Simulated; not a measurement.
Crystals of one structure type (rock salt), relaxed and computed with plane-wave PAW PBE.

| crystal | a (Å) | gap (eV) | spin order and moments (μB) | ΔH_f (eV/atom) |
|---|---|---|---|---|
| AlN | 4.070 | 4.44 | not spin-polarised | -1.19 |
| ZrN | 4.595 | none | not spin-polarised | -1.72 |
| MoN | [?] | [?] | moments vanished | [?] |
| HfN | 4.548 | none | not spin-polarised | -1.65 |

Question: What belongs in the gaps?

Answer: 
- MoN, a (Å): 4.335
- MoN, gap (eV): none
- MoN, ΔH_f (eV/atom): 0.00

Not the usual ambient phase: AlN, rock salt. Standing as an ambient phase not checked: MoN, rock salt. Began spin-polarised and lost the moments: MoN, rock salt. All cells were relaxed under the symmetry of their starts (and spin orders); stability against distortions was not tested throughout. Rows with no word on spin ran without spin polarisation. Scalar-relativistic: spin–orbit coupling is off unless named, which matters more the heavier the elements.

Potentials: the earlier of the program's two PAW sets.

Formation energies count from the lowest solids of the elements computed at the same level, not from gases.
